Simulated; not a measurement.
Ta$_{5}$Si$_{3}$:
```yaml
crystal:
  lattice:
    - [-3.27859, 3.27859, 5.96691]
    - [3.27859, -3.27859, 5.96691]
    - [3.27859, 3.27859, -5.96691]
  atoms:
    - { symbol: Ta, position: [0.01447, 0.18507, 0.50000] }
    - { symbol: Ta, position: [0.98553, 0.81493, 0.50000] }
    - { symbol: Ta, position: [0.18507, 0.68507, 0.17060] }
    - { symbol: Ta, position: [0.81493, 0.31493, 0.82940] }
    - { symbol: Ta, position: [0.68507, 0.51447, 0.50000] }
    - { symbol: Ta, position: [0.31493, 0.48553, 0.50000] }
    - { symbol: Ta, position: [0.51447, 0.01447, 0.82940] }
    - { symbol: Ta, position: [0.48553, 0.98553, 0.17060] }
    - { symbol: Ta, position: [0.50000, 0.50000, 0.00000] }
    - { symbol: Ta, position: [0.00000, 0.00000, 0.00000] }
    - { symbol: Si, position: [0.13013, 0.63013, 0.76025] }
    - { symbol: Si, position: [0.86987, 0.36987, 0.23975] }
    - { symbol: Si, position: [0.63013, 0.86987, 0.50000] }
    - { symbol: Si, position: [0.36987, 0.13013, 0.50000] }
    - { symbol: Si, position: [0.75000, 0.75000, 0.00000] }
    - { symbol: Si, position: [0.25000, 0.25000, 0.00000] }
```

Relaxed with PBE.

Q: Which orbitals make up the states near the Fermi level in PBE in a plane-wave PAW code?

A: Within 0.5 eV of the Fermi level: Ta 5d 85 %, Si 3p 8 %. Projections are on Löwdin-orthogonalised atomic valence shells; empty p or d shells of many metals are not among them.

Q: Tabulate the density of states.

A: States/eV per cell of 16 atoms, in 0.25 eV bins, energy from the Fermi level.

| E (eV) | total | Ta 5d | Si 3p | Ta 6s |
|---|---|---|---|---|
| -7.85 | 0.11 | 0.03 | 0.01 | 0.01 |
| -7.60 | 0.00 | 0.00 | 0.00 | 0.00 |
| -7.35 | 0.00 | 0.00 | 0.00 | 0.00 |
| -7.10 | 0.00 | 0.00 | 0.00 | 0.00 |
| -6.85 | 0.49 | 0.13 | 0.22 | 0.11 |
| -6.60 | 5.24 | 1.34 | 2.24 | 1.27 |
| -6.35 | 5.74 | 1.65 | 2.35 | 1.26 |
| -6.10 | 5.62 | 1.93 | 2.21 | 0.97 |
| -5.85 | 6.77 | 2.34 | 2.66 | 1.13 |
| -5.60 | 6.80 | 2.46 | 2.66 | 1.02 |
| -5.35 | 4.17 | 1.61 | 1.63 | 0.56 |
| -5.10 | 4.28 | 1.76 | 1.65 | 0.53 |
| -4.85 | 5.53 | 2.53 | 2.02 | 0.65 |
| -4.60 | 7.56 | 3.56 | 2.80 | 0.78 |
| -4.35 | 10.15 | 4.76 | 4.08 | 0.84 |
| -4.10 | 7.34 | 3.19 | 3.14 | 0.66 |
| -3.85 | 12.75 | 6.45 | 5.14 | 0.64 |
| -3.60 | 17.91 | 9.54 | 7.22 | 0.52 |
| -3.35 | 12.65 | 7.08 | 4.76 | 0.39 |
| -3.10 | 11.76 | 6.32 | 4.54 | 0.46 |
| -2.85 | 9.18 | 5.57 | 2.82 | 0.37 |
| -2.60 | 11.12 | 7.58 | 2.61 | 0.40 |
| -2.35 | 13.60 | 10.78 | 1.84 | 0.48 |
| -2.10 | 17.76 | 15.41 | 1.19 | 0.49 |
| -1.85 | 19.51 | 16.16 | 1.59 | 0.67 |
| -1.60 | 12.86 | 10.74 | 1.04 | 0.30 |
| -1.35 | 11.23 | 9.17 | 1.02 | 0.28 |
| -1.10 | 10.10 | 8.25 | 0.95 | 0.27 |
| -0.85 | 6.19 | 5.15 | 0.52 | 0.18 |
| -0.60 | 2.99 | 2.49 | 0.27 | 0.07 |
| -0.35 | 3.82 | 3.33 | 0.28 | 0.05 |
| -0.10 | 5.47 | 4.72 | 0.42 | 0.07 |
| 0.15 | 7.23 | 6.17 | 0.58 | 0.11 |
| 0.40 | 8.62 | 7.26 | 0.71 | 0.18 |
| 0.65 | 9.09 | 7.65 | 0.66 | 0.24 |
| 0.90 | 9.89 | 8.45 | 0.64 | 0.25 |
| 1.15 | 12.31 | 10.50 | 0.80 | 0.34 |
| 1.40 | 12.49 | 10.62 | 0.80 | 0.37 |
| 1.65 | 16.20 | 13.73 | 0.98 | 0.53 |
| 1.90 | 15.17 | 12.70 | 0.91 | 0.60 |
| 2.15 | 14.85 | 12.54 | 0.71 | 0.57 |
| 2.40 | 11.55 | 9.44 | 0.69 | 0.48 |
| 2.65 | 7.86 | 6.18 | 0.52 | 0.40 |
| 2.90 | 13.05 | 10.02 | 1.26 | 0.52 |
| 3.15 | 12.04 | 9.18 | 1.16 | 0.49 |
| 3.40 | 12.97 | 9.47 | 1.29 | 0.76 |
| 3.65 | 14.04 | 10.18 | 1.37 | 0.97 |
| 3.90 | 10.34 | 6.73 | 1.05 | 0.89 |
| 4.15 | 13.22 | 8.33 | 1.74 | 1.06 |
| 4.40 | 11.33 | 6.83 | 1.50 | 1.08 |
| 4.65 | 10.04 | 5.43 | 1.49 | 1.01 |

Space group I4/mcm. The workflow started from a Materials Project entry (that database holds measured and hypothetical structures alike); the Crystallography Open Database files this formula in space group No. 140, but the cells were not matched. Whether it is the stable phase at ambient conditions was not checked. The PBE relaxation kept the symmetry of its start; whether a distortion lowers the energy is not shown. The run is not spin-polarised. Spin–orbit coupling is left out wherever it is not named.

Potentials: the earlier of the program's two PAW sets.
